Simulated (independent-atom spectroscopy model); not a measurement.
Calculated: specular X-ray reflectivity by Parratt recursion with Névot-Croce roughness and Henke factors; no beam divergence or background; θ is the grazing angle of incidence, not 2θ. Photon energy 17479.3 eV (λ = 0.7093 Å).

Q: A film of Pd lies on InP (density 4.81 g/cm³, roughness 0.65 nm). What thickness, density and surface roughness give this curve?

(θ (°), log₁₀ R): (0.100, -0.01), (0.150, -0.04), (0.200, -0.19), (0.250, -0.72), (0.300, -2.19), (0.350, -2.30), (0.400, -2.18), (0.450, -2.67), (0.500, -4.02), (0.550, -3.89), (0.600, -3.59), (0.650, -3.87), (0.700, -4.59), (0.750, -5.18), (0.800, -4.93), (0.850, -5.05), (0.900, -5.44), (0.950, -5.91), (1.000, -6.11), (1.050, -6.25), (1.100, -6.51), (1.150, -6.86), (1.200, -7.17), (1.250, -7.42), (1.300, -7.69), (1.350, -8.00), (1.400, -8.32), (1.450, -8.63), (1.500, -8.94)

A: The curve was made with thickness 8.6 nm, density 11.99 g/cm³ and roughness 0.98 nm. In a fit the fringe spacing fixes the thickness, the fringe contrast, and the critical angle where the film's is the higher one, the density, and the decay at high angle the roughness. Three successive clear minima on this grid, from 0.35° to 0.75°, give λ/(2Δsin θ) ≈ 10 nm without a refraction correction.
